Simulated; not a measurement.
ScAlGeO, settings compared

The command:

```bash
dft run input.yaml --threads 1 --pin off --max-ram 2560MiB --backend cpu --events-out ev --progress --plain --runs-dir out
```

Input:

```yaml
crystal:
  lattice:
    - [1.744826, 3.022121, 0.0]
    - [-1.744826, 3.022121, 0.0]
    - [0.0, -2.014748, 10.74618]
  atoms:
    - { symbol: Sc, position: [0.0, 0.0, 0.0] }
    - { symbol: Sc, position: [0.5, 0.5, 0.5] }
    - { symbol: Al, position: [0.73919, 0.73919, 0.21757] }
    - { symbol: Al, position: [0.26081, 0.26081, 0.78243] }
    - { symbol: O, position: [0.19972, 0.19972, 0.59916] }
    - { symbol: O, position: [0.80028, 0.80028, 0.40084] }
    - { symbol: Ge, position: [0.61816, 0.61816, 0.85448] }
    - { symbol: Ge, position: [0.38184, 0.38184, 0.14552] }
  symmetry: { tolerance: 0.0003 }
kpoints:
  mp_grid: { grid: [6, 6, 6], shift: [0, 0, 0] }
magnetization:
  spin_polarized: false
scf:
  occupations: { method: methfessel_paxton, width: 0.0173 }
hamiltonian:
  pseudopotentials: { kind: paw }
  xc: pbe
basis:
  ecutwfc: 420
output:
  forces: true
  stress: true
  eigenvalues: true
```

Origin of the cell: a known structure type with other elements, at an estimated volume, so it need not be a known compound.

Output of this run (shortened):

```
SCF iter   1: F=—  HF=-15074.246406 eV  Δρ=6.01e-3  dr2=1.01e-1
SCF iter   2: F=—  HF=-15074.228286 eV  S|Δr|=    0.00e0  Δρ=2.54e-3  dr2=1.41e-2  defer=98
SCF iter   3: F=—  HF=-15074.225099 eV  S|Δr|=    0.00e0  Δρ=6.82e-4  dr2=7.67e-4  defer=66
SCF iter   4: F=—  HF=-15074.225014 eV  S|Δr|=    0.00e0  Δρ=1.89e-4  dr2=3.54e-5  defer=66
SCF iter   5: F=—  HF=-15074.225327 eV  S|Δr|=    0.00e0  Δρ=8.46e-5  dr2=5.96e-6  defer=66
SCF iter   6: F=—  HF=-15074.225324 eV  S|Δr|=    0.00e0  Δρ=2.29e-5  dr2=5.76e-7  defer=66
SCF iter   7: F=-15074.225324 eV  HF=-15074.225324 eV  S|Δr|=    0.00e0  Δρ=7.19e-6  dr2=6.03e-8
SCF 1 converged in 7 iterations: F = -15074.225324 eV  dr2 = 6.03e-8
SCF converged after 7 iterations
Stability not checked: this state was not tested for a lower state beside it, because cold or Methfessel-Paxton smearing, or corrected tetrahedra, fill the levels in a way that the test cannot read (fill_not_monotonic; […]
Free energy (F): -15074.225324 eV
Harris-Foulkes:  -15074.225324 eV  (|F-HF|=3.88e-8)
Internal energy: -15074.225240 eV  (E = F + TS)
E sigma→0 (E₀):  -15074.225303 eV
Entropy (-TS):   -0.000085 eV (-0.011 meV/atom)
Fermi energy:    11.177027 eV
--- Per-component energies (eV) ---
  E_band       = -465.028149
  E_kinetic    = 1169.308290
  E_local      = -7662.617149  (includes V_loc(G=0)·N_el)
  E_nonlocal   = 1119.449597
  E_hartree    = 3248.171731
  E_xc         = -602.223980
  E_vxc        = -653.880564  (∫ρ·V_xc dr)
  E_paw        = -7199.785076  (= ΣΔE_a)
  E_vpaw       = -933.635282  (= ΣTr[D̂ρ^β])
  E_aug_tail   = 0.005493  (compensation charges beyond the density's cutoff)
  E_ewald      = -5146.534146
  E_smearing   = -0.000085  (= −TS)
  Σ components = -15074.225324   (vs F -15074.225324, Δ=0.00e0)
--- Forces (eV/Å), atoms counted from 1 ---
  atom   1  Sc    -0.000000    -0.000000     0.000000
  atom   2  Sc     0.000000     0.000000     0.000000
  atom   3  Al     0.000000    -0.000000     4.929303
  atom   4  Al    -0.000000     0.000000    -4.929303
  atom   5  O     -0.000000     0.000000    -0.327757
  atom   6  O      0.000000    -0.000000     0.327757
  atom   7  Ge     0.000000    -0.000000     1.689282
  atom   8  Ge     0.000000     0.000000    -1.689282
  max |Σ_I F_I| component: 3.70e-17 eV/Å
--- Stress (GPa, compression-positive) ---
       37.236757      -0.000000       0.000000
       -0.000000      37.236757       0.000001
        0.000000       0.000001       8.341372
  P = ⅓ Tr σ = 27.6050 GPa (276.050 kbar)
```

The same input was run again with these changes:

1. `scf.algorithm` default → direct_min; `scf.occupations.width` 0.0173 → default; `scf.occupations.method` methfessel_paxton → tetrahedron
2. `crystal.symmetry` { tolerance: 0.0003 } → { detect: false }; `basis.ecutwfc` 420 → "550 eV"; `basis.xc_grid` default → 4
3. `scf.occupations.method` methfessel_paxton → gaussian; `scf.occupations.width` 0.0173 → 0.05
4. `hamiltonian.pseudopotentials` { kind: paw } → { kind: nc, accuracy: standard }

| run | end | SCF iterations | P (GPa) | max force component (eV/Å) | gap on mesh (eV) | moment (μB) | ΔE(σ→0) (meV/atom) |
| --- | --- | --- | --- | --- | --- | --- | --- |
| base | converged | 7 | 27.60 | 4.929 | none | – | 0 |
| 1 | input refused | 0 | – | – | – | – | – |
| 2 | converged | 7 | 27.61 | 4.929 | none | – | -1.81 |
| 3 | converged | 10 | 27.60 | 4.928 | none | – | -0.02 |
| 4 | converged | 12 | 20.20 | 3.877 | none | – | – |

Energies are compared only where functional, datasets, charge and starting cell are the same.

Caveats of the base run: no spin, though holes on the anions or broken bonds may carry moments; the given cell is far from equilibrium, with atoms too close or a volume far off; the k mesh is coarse if the cell is a metal.

Run 4: the cutoff lies below the datasets' advice.

The base run took 8.3 s of wall time on 1 CPU thread(s) of a shared host, from the program's own first density.
